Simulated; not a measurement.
CoP$_{2}$:
Space group P2₁/c (No. 14); a = 5.519 Å, b = 5.523 Å, c = 5.586 Å, α = 90.00°, β = 114.34°, γ = 90.00°

```tsv
atom	site	symmetry	x	y	z
Co	4e	1	0.2721	0.0018	0.2877
P	4e	1	0.8424	0.1262	0.1327
P	4e	1	0.3395	0.3720	0.1814
```

Relaxed at zero pressure with the unnamed program at the r²SCAN level (PAW).

Question: The volume is raised by 9 % and shape and atoms relax at that volume. What pressure results, and how do the axes share the change?

Answer: -12.3 GPa; a 2.9 %, b 2.7 %, c 2.6 %; the energy rises by 49 meV/atom.

Question: The gap sampled on the k-mesh is 0.58 eV before. And after?

Answer: 0.52 eV.

Question: Give the new structure.

Answer: 
Space group P2₁/c (No. 14); a = 5.678 Å, b = 5.671 Å, c = 5.732 Å, α = 90.00°, β = 113.61°, γ = 90.00°

```csv
atom,site,symmetry,x,y,z
Co,4e,1,0.2727,0.0025,0.2860
P,4e,1,0.8426,0.1239,0.1353
P,4e,1,0.3402,0.3731,0.1787
```

The phase is kept; no other phase was compared at this pressure.

Space group P2_1/c. The workflow started from a Materials Project entry (that database holds measured and hypothetical structures alike); the Crystallography Open Database copy checked does not list it. Whether it is the stable phase at ambient conditions was not checked. The cell was relaxed with r²SCAN under the symmetry of its start; its stability against distortions is not shown here. No spin polarisation was allowed.

Potentials: the later of the program's two PAW sets.
